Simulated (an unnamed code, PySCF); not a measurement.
A design asks for highest occupied level -6.6 to -5.3 eV (PBE/def2-TZVPD, PySCF); atomisation energy 680 to 940 kcal/mol (CCSD(T)/CBS(cc-pVTZ,cc-pVQZ) + [CCSDT(Q) - CCSD(T)]/cc-pVDZ + core + X2C, the unnamed code). Which of the computed substances qualify?

This is not unique; one that fits is 

```json
[
 {"substance": "H4BNO2 (SMILES NB(O)O)", "highest occupied level": "-6.02 eV", "atomisation energy": "791.2 kcal/mol", "conditions": "gas phase, geometry B3LYP-D3(BJ)/def2-SVP; electronic, to ground-state atoms. No spin-orbit coupling"},
 {"substance": "C2H6O (SMILES CCO)", "highest occupied level": "-6.25 eV", "atomisation energy": "812.0 kcal/mol", "conditions": "gas phase, geometry B3LYP-D3(BJ)/def2-TZVP; electronic, to ground-state atoms. No spin-orbit coupling"},
 {"substance": "C3H6 (SMILES C=CC)", "highest occupied level": "-6.25 eV", "atomisation energy": "862.1 kcal/mol", "conditions": "gas phase, level at geometry r2SCAN-D4/def2-TZVP; atomisation energy at geometry B3LYP-D3(BJ)/def2-TZVP, electronic, to ground-state atoms. No spin-orbit coupling"},
 {"substance": "C2H4O2 (SMILES CC(=O)O)", "highest occupied level": "-6.50 eV", "atomisation energy": "804.7 kcal/mol", "conditions": "gas phase, level at geometry PBE0-D3(BJ)/def2-SVP; atomisation energy at geometry B3LYP-D3(BJ)/def2-TZVP, electronic, to ground-state atoms. No spin-orbit coupling"},
 {"substance": "C2H7N (SMILES CCN)", "highest occupied level": "-5.38 eV", "atomisation energy": "879.5 kcal/mol", "conditions": "gas phase, geometry B3LYP-D3(BJ)/def2-TZVP; electronic, to ground-state atoms. No spin-orbit coupling"}
]
```

Stability and synthesis are not judged here.
